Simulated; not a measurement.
The relaxed structure here is a generated cell of Ti3Al: the first start was made by a random draw of sites in a space group, and the end was not matched to a known phase here, so it may be hypothetical. Known forms of Ti3Al include space group No. 194.

The end point of a relaxation of Ti₃Al. Space group I4₁md (No. 109). Level of theory: PBEsol (plane waves to 420 eV, PAW, scalar-relativistic).

Space group I4₁md (No. 109); a = b = 4.7260 Å, c = 13.5651 Å, α = β = γ = 90.00°

```csv
atom,site,symmetry,x,y,z
Al,4a,2mm.,0.0000,0.0000,0.7842
Ti,4a,2mm.,0.0000,0.0000,0.5954
Ti,4a,2mm.,0.0000,0.0000,0.9749
Ti,4a,2mm.,0.0000,0.0000,0.3861
```
(The calculation used a cell of 8 atoms; values per cell refer to that cell.)

| Property | Value |
|---|---|
| Volume per atom | 18.94 Å³ |
| Band gap | zero (metallic) |
| Density of states at the Fermi level | about 1.2 states/eV/atom (0.05 eV Fermi–Dirac broadening, 14×14×14 k-mesh) |
| Shortest distances | Ti–Ti 2.43 Å; Al–Ti 2.50 Å |
| k-mesh | 14×14×14 |

No spin polarisation in the result.

The run could not lose the symmetry of its start: the end is stationary, and may be a saddle point rather than a minimum.
